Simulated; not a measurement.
Values for one crystal, relaxed and computed with DFT-PBEsol with PAW potentials; other levels are named.

- Volume per atom = 13.04 Å³
- Electronic character = metallic (no gap)
- Pressure derivative B′ = 4.9
- Highest zone-centre frequency = 329 cm⁻¹
- Bulk modulus (Birch–Murnaghan fit) = 159 GPa
- Hill bulk and shear moduli = 160 and 53.3 GPa
- Elastic constants (relaxed ions, GPa) = C11 = 199, C12 = 141, C44 = 80.0

Problem. Which compound is it?
A. Co2Si, Pnma (Co on 4c, Co on 4c, Si on 4c)
B. LaNiO3, R-3c (La on 6a, Ni on 6b, O on 18e)
C. Si2Ni, fluorite or antifluorite type
D. SiNi, Pnma (Si on 4c, Ni on 4c)

Solution. C, Si2Ni, fluorite or antifluorite type

Space group Fm-3m (fluorite or antifluorite type). The cell was relaxed with PBEsol under the symmetry of its start; of distortions, only those at the zone centre were tested. No spin polarisation was allowed. As this level gives no gap, shear constants depend on the k-mesh and smearing (Fermi–Dirac, 0.1 eV here). As this level gives no gap, phonon frequencies hold no LO–TO term and depend on the k-mesh and smearing (Fermi–Dirac, 0.1 eV here).

Potentials: the earlier of the program's two PAW sets. The files were generated under PBE; for other functionals the program regenerates the frozen cores, and for LDA and PBEsol the local potential too.
